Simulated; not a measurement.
Na2PdC2:
```cif
data_C2Na2Pd
_chemical_formula_sum 'Na2 Pd1 C2'
_space_group_name_H-M_alt 'P-3m1'
_space_group_IT_number 164
_space_group_name_Hall '-P 3 2"'
_cell_length_a 4.45266
_cell_length_b 4.45266
_cell_length_c 5.21586
_cell_angle_alpha 90.000
_cell_angle_beta 90.000
_cell_angle_gamma 120.000
loop_
_atom_site_label
_atom_site_type_symbol
_atom_site_symmetry_multiplicity
_atom_site_Wyckoff_symbol
_atom_site_fract_x
_atom_site_fract_y
_atom_site_fract_z
_atom_site_occupancy
Na1 Na 2 d 0.66667 0.33333 0.28024 1
Pd1 Pd 1 a 0.00000 0.00000 0.00000 1
C1 C 2 c 0.00000 0.00000 0.37852 1
```

Relaxed at zero pressure with PBEsol (plane waves, PAW).

The volume is raised by 6 % and shape and atoms relax at that volume. What pressure results, and how do the axes share the change?

-1.7 GPa; a 2.8 %, b 2.8 %, c 0.3 %; the energy rises by 6 meV/atom.

Give the new structure.


Space group P-3m1 (No. 164); a = b = 4.5783 Å, c = 5.2296 Å, α = β = 90.00°, γ = 120.00°

| atom | site | symmetry | x | y | z |
|---|---|---|---|---|---|
| Na | 2d | 3m. | 0.6667 | 0.3333 | 0.2771 |
| Pd | 1a | -3m. | 0.0000 | 0.0000 | 0.0000 |
| C | 2c | 3m. | 0.0000 | 0.0000 | 0.3785 |

The phase is kept; no other phase was compared at this pressure.

The first step of the workflow began from a Materials Project structure, measured or hypothetical; the Crystallography Open Database copy checked does not list it. Whether it is the stable phase at ambient conditions was not checked. The PBEsol relaxation kept the symmetry of its start; its stability against distortions is not shown here. The run is not spin-polarised.

Potentials: the later of the program's two PAW sets.
